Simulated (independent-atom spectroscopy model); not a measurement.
**X-ray reflectivity of Rh / SiO₂**

Simulated: specular X-ray reflectivity by Parratt recursion with Névot-Croce roughness and Henke factors; no beam divergence or background; θ is the grazing angle of incidence, not 2θ. Photon energy 17479.3 eV; layers from the top.

```tsv
layer	density (g/cm³)	thickness (nm)	roughness of its top (nm)
Rh	10.71	2.36	0.23
SiO₂	2.2	substrate	0.7
```

(θ (°), log₁₀ R): (0.100, -0.09), (0.150, -0.66), (0.200, -0.97), (0.250, -1.23), (0.300, -1.47), (0.350, -1.71), (0.400, -1.94), (0.450, -2.18), (0.500, -2.42), (0.550, -2.67), (0.600, -2.92), (0.650, -3.18), (0.700, -3.44), (0.750, -3.67), (0.800, -3.85), (0.850, -3.99), (0.900, -4.09), (0.950, -4.17), (1.000, -4.24), (1.050, -4.31), (1.100, -4.39), (1.150, -4.48), (1.200, -4.58), (1.250, -4.67), (1.300, -4.78), (1.350, -4.88), (1.400, -4.98), (1.450, -5.07), (1.500, -5.17), (1.550, -5.26), (1.600, -5.35), (1.650, -5.44), (1.700, -5.53), (1.750, -5.62), (1.800, -5.71), (1.850, -5.79), (1.900, -5.88), (1.950, -5.97), (2.000, -6.06), (2.050, -6.14), (2.100, -6.23), (2.150, -6.32), (2.200, -6.41), (2.250, -6.50), (2.300, -6.58), (2.350, -6.67), (2.400, -6.76), (2.450, -6.85), (2.500, -6.94), (2.550, -7.03), (2.600, -7.12), (2.650, -7.21), (2.700, -7.30), (2.750, -7.39), (2.800, -7.49), (2.850, -7.58), (2.900, -7.67), (2.950, -7.77), (3.000, -7.86), (3.050, -7.96)

The reflectivity stays below one half from 0.15° on. Away from its ends the grid shows no minima deeper than 0.02 in log₁₀ R, and log₁₀ R is -8.0 at 3.05°.
